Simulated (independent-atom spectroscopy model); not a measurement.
Simulated: specular X-ray reflectivity by Parratt recursion with Névot-Croce roughness and Henke factors; no beam divergence or background; θ is the grazing angle of incidence, not 2θ. Photon energy 6930.3 eV (λ = 1.7890 Å).

Task: A film of In₂O₃ lies on Al₂O₃ (density 3.95 g/cm³, roughness 0.81 nm). What thickness, density and surface roughness give this curve?

```csv
θ (°),log₁₀ R
0.08,-0.02
0.11,-0.03
0.14,-0.04
0.17,-0.05
0.2,-0.06
0.23,-0.07
0.26,-0.08
0.29,-0.10
0.32,-0.13
0.35,-0.18
0.38,-0.31
0.41,-0.65
0.44,-0.85
0.47,-1.22
0.5,-1.29
0.53,-1.44
0.56,-1.79
0.59,-1.76
0.62,-1.81
0.65,-2.13
0.68,-2.25
0.71,-2.15
0.74,-2.29
0.77,-2.62
0.8,-2.61
0.83,-2.51
0.86,-2.69
0.89,-3.01
0.92,-2.96
0.95,-2.86
0.98,-3.02
1.01,-3.35
1.04,-3.31
1.07,-3.18
1.1,-3.32
1.13,-3.65
1.16,-3.67
1.19,-3.51
1.22,-3.59
1.25,-3.91
1.28,-4.03
1.31,-3.85
1.34,-3.86
1.37,-4.14
1.4,-4.38
1.43,-4.20
1.46,-4.14
1.49,-4.35
1.52,-4.68
1.55,-4.58
```

Result: The curve was made with thickness 38.4 nm, density 6.11 g/cm³ and roughness 0.8 nm. In a fit the fringe spacing fixes the thickness, the fringe contrast, and the critical angle where the film's is the higher one, the density, and the decay at high angle the roughness. Three successive clear minima on this grid, from 1.28° to 1.52°, give λ/(2Δsin θ) ≈ 43 nm without a refraction correction.
